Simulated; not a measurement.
Al2Au:
```xyz
3
Lattice="0.0000 3.0305 3.0305 3.0305 0.0000 3.0305 3.0305 3.0305 0.0000" Properties=species:S:1:pos:R:3 pbc="T T T"
Au     0.0000     0.0000     0.0000
Al     1.5152     1.5152     1.5152
Al     4.5457     4.5457     4.5457
```

Relaxed with PBE.

### Question
Decompose the optical modes at the zone centre into irreducible representations, and say which are infrared and Raman allowed.

### Answer
Point group m-3m: Γ_opt = T1u + T2g. Infrared: T1u. Raman: T2g.

### Question
Assign frequencies (DFPT, plane-wave PAW PBE).

### Answer
T1u 219, T2g 249 cm⁻¹.

Space group Fm-3m (fluorite or antifluorite type). The PBE relaxation kept the symmetry of its start; phonons on a q-mesh show no instability. As this level gives no gap, phonon frequencies hold no LO–TO term and depend on the k-mesh and smearing (Fermi–Dirac, 0.1 eV here). Scalar-relativistic: spin–orbit coupling is off unless named, which matters more the heavier the elements.

Potentials: the later of the program's two PAW sets.
